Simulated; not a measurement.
FeAs$_{2}$:
```xyz
6
Lattice="5.2495 0.0000 0.0000 0.0000 5.9660 0.0000 0.0000 0.0000 2.8731" Properties=species:S:1:pos:R:3 pbc="T T T"
Fe     0.0000     0.0000     0.0000
Fe     2.6248     2.9830     1.4366
As     0.9379     2.1660     0.0000
As     4.3116     3.8000     0.0000
As     3.5627     0.8170     1.4366
As     1.6868     5.1490     1.4366
```

Relaxed with r²SCAN.

Question: Give charges and volumes of the independent atoms from Bader basins, DFT-r²SCAN with PAW potentials.

Answer: 

| atom | Bader charge (e) | Bader volume (Å³) |
|---|---|---|
| Fe1 | +0.30 | 10.69 |
| As3 | -0.15 | 17.15 |

Space group Pnnm. The workflow started from a Materials Project entry (that database holds measured and hypothetical structures alike); the Crystallography Open Database files this formula in space group No. 58, but the cells were not matched. Whether it is the stable phase at ambient conditions was not checked. The cell was relaxed with r²SCAN under the symmetry of its start; whether a distortion lowers the energy is not shown. No spin polarisation was allowed.

Potentials: the later of the program's two PAW sets.
